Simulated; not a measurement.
# Is this Ge6Pd stable against decomposition?

Computed with DFT PBE, scalar-relativistic, plane waves, PAW. All cells share a 420 eV cutoff and Γ-centred k meshes spaced about 0.3 Å⁻¹ or finer (0.25 for metals, 2π included). No spin polarisation.

Formation energies are uncorrected and refer to the elements' standard structures at the same level.

These are static total energies at zero pressure.

The competitors are the elements and 5 reference phases of this chemical system (from databases or known types: Ge8Pd21, GePd, GePd2, GePd3, GePd5), relaxed at the same level; other known phases may be missing.

The candidate was reached from: a cell proposed by chemical analogy.

```cif
data_structure
_symmetry_space_group_name_H-M 'P-3m1'
_symmetry_Int_Tables_number 164
_cell_length_a 4.1879
_cell_length_b 4.1879
_cell_length_c 10.6078
_cell_angle_alpha 90.000
_cell_angle_beta 90.000
_cell_angle_gamma 120.000
_cell_volume 161.12
loop_
_atom_site_label
_atom_site_type_symbol
_atom_site_symmetry_multiplicity
_atom_site_Wyckoff_symbol
_atom_site_fract_x
_atom_site_fract_y
_atom_site_fract_z
_atom_site_occupancy
Ge1 Ge 2 d 0.33333 0.66667 0.06838 1
Ge2 Ge 2 d 0.33333 0.66667 0.30715 1
Ge3 Ge 2 c 0.00000 0.00000 0.38172 1
Pd1 Pd 1 a 0.00000 0.00000 0.00000 1
```

Problem. Is it stable, and against what?

Solution. Not stable. Its formation energy is -0.021 eV/atom. The lowest competing mixture at this composition is this:

| phase | space group | source | share of atoms | ΔE_f (eV/atom) |
| --- | --- | --- | --- | --- |
| Ge | - | element | 0.7143 | -0.0032 |
| GePd | Pnma (No. 62) | Materials Project | 0.2857 | -0.456 |

The lowest database cell of Ge (-0.0032) lies slightly below the reference, hence the non-zero entry.

The mixture lies at -0.133 eV/atom, and the candidate lies 112 meV/atom above it. The candidate matches no cell in the subsets of the Crystallography Open Database and the Materials Project at hand. It is metastable at best. Phonons aren't part of this comparison. It holds Ge–Ge nets (shortest 2.51 Å).
